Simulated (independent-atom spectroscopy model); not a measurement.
X-ray reflectivity of Rh / InP

Simulated: specular X-ray reflectivity by Parratt recursion with Névot-Croce roughness and Henke factors; no beam divergence or background; θ is the grazing angle of incidence, not 2θ. Photon energy 10000 eV; layers from the top.

| layer | density (g/cm³) | thickness (nm) | roughness of its top (nm) |
| --- | --- | --- | --- |
| Rh | 12.06 | 48.3 | 0.9 |
| InP | 4.81 | substrate | 0.49 |

```csv
θ (°),log₁₀ R
0.07,-0.01
0.09,-0.01
0.11,-0.02
0.13,-0.02
0.15,-0.02
0.17,-0.03
0.19,-0.03
0.21,-0.04
0.23,-0.04
0.25,-0.05
0.27,-0.05
0.29,-0.06
0.31,-0.07
0.33,-0.09
0.35,-0.13
0.37,-0.21
0.39,-0.48
0.41,-0.81
0.43,-1.01
0.45,-1.10
0.47,-1.35
0.49,-1.46
0.51,-1.44
0.53,-2.04
0.55,-1.60
0.57,-1.98
0.59,-2.20
0.61,-1.85
0.63,-2.41
0.65,-2.42
0.67,-2.10
0.69,-2.69
0.71,-2.75
0.73,-2.33
0.75,-2.82
0.77,-3.21
0.79,-2.57
0.81,-2.87
0.83,-3.97
0.85,-2.86
0.87,-2.92
0.89,-4.32
0.91,-3.25
0.93,-3.04
0.95,-3.76
0.97,-3.87
0.99,-3.23
1.01,-3.54
1.03,-5.51
1.05,-3.56
```

The reflectivity stays below one half from 0.39° on. Away from its ends the grid shows 9 minima deeper than 0.02 in log₁₀ R, and log₁₀ R is -3.6 at 1.05°. Above the critical angle this step would barely resolve the fastest fringes.
